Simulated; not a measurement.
Question: Free-standing sheets of C, graphdiyne-type layer and MoS2, 1H layer are relaxed with plane-wave PAW r²SCAN+D4, and their levels computed with HSE06. Aligned at the vacuum level, what band offsets and what type of junction result?

Answer: C: VBM -5.74, CBM -4.77 eV; MoS2: VBM -6.39, CBM -4.24 eV. Valence offset 0.65 eV (C higher), conduction offset 0.52 eV (C lower): type I (straddling).

Mismatch of the primitive lattice constants: 9.407 against 3.174 Å, 196.3 %.

Natural alignment of Kohn–Sham levels: no interface dipole, strain or quasiparticle shift.

All cells were relaxed under the symmetry of their starts (and spin orders); stability against distortions was not tested throughout. Rows with no word on spin ran without spin polarisation. Scalar-relativistic: spin–orbit coupling is off unless named, which matters more the heavier the elements.

Potentials: the later of the program's two PAW sets.

Edges and masses are those of Kohn–Sham bands, whose gap is no quasiparticle gap.
